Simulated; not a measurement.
Here is the system:

ZnS:
```cif
data_SZn
_chemical_formula_sum 'Zn1 S1'
_space_group_name_H-M_alt 'P 1'
_space_group_IT_number 1
_cell_length_a 3.51160
_cell_length_b 3.51160
_cell_length_c 3.51160
_cell_angle_alpha 60.000
_cell_angle_beta 60.000
_cell_angle_gamma 60.000
loop_
_space_group_symop_operation_xyz
  'x, y, z'
loop_
_atom_site_label
_atom_site_type_symbol
_atom_site_fract_x
_atom_site_fract_y
_atom_site_fract_z
_atom_site_occupancy
Zn1 Zn 0.00000 0.00000 0.00000 1
S1 S 0.50000 0.50000 0.50000 1
```

This is the LDA-relaxed structure.

Question: All from the unnamed program at the LDA level (PAW), unless another level is named. Give the bulk modulus (Birch–Murnaghan fit).

Answer: 108 GPa.

Question: Next, the elastic constants (relaxed ions, GPa)?

Answer: C11 = 175, C12 = 74.3, C44 = 58.1.

Question: Give the highest zone-centre frequency.

Answer: 122 cm⁻¹.

Space group Fm-3m (rock salt). This is a known high-pressure phase of the composition, computed here at zero pressure and temperature. The LDA relaxation kept the symmetry of its start; whether a distortion lowers the energy is not shown. As this level gives no gap, shear constants depend on the k-mesh and smearing (Fermi–Dirac, 0.1 eV here). As this level gives no gap, phonon frequencies hold no LO–TO term and depend on the k-mesh and smearing (Fermi–Dirac, 0.1 eV here).

Potentials: the earlier of the program's two PAW sets. The files were generated under PBE; for other functionals the program regenerates the frozen cores, and for LDA and PBEsol the local potential too.
